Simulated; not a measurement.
A sheet of Ge3H2 (H-ended (110) sheet of 3 planes, Pmma in the vacuum cell, 10 atoms) under equal strain ε along x and y, atoms relaxed, plane-wave PAW PBE. Strained cells keep size and symmetry, so buckling is not allowed; words on stability below refer to the unstrained layer.

```tsv
ε (%)	tension xx (N/m)	gap on the k-mesh (eV)
-4	-4.34	1.21
-2	-1.99	1.14
0	0.01	1.08
2	1.69	1.01
4	?	?
```

**Question.** Fit the shown tensions and predict the withheld one.

**Answer.** A parabola gives σ = 0.01 + 92.1ε + (-419)ε² N/m, whose slope estimates C11 + C12. At ε = 0.04 that is 3.02 N/m. The run itself gave 3.10 N/m.

**Question.** Do the same for the gap, with a straight line.

**Answer.** E_g = 1.08 + (-3.30)ε eV gives 0.95 eV. The run gave 0.95 eV.

The layer was typed in or built on a layer type; whether it exists free-standing was not checked. Symmetry was held in the PBE relaxation; its stability against distortions is not shown here. Scalar-relativistic: spin–orbit coupling is off unless named, which matters more the heavier the elements.

Potentials: the later of the program's two PAW sets.
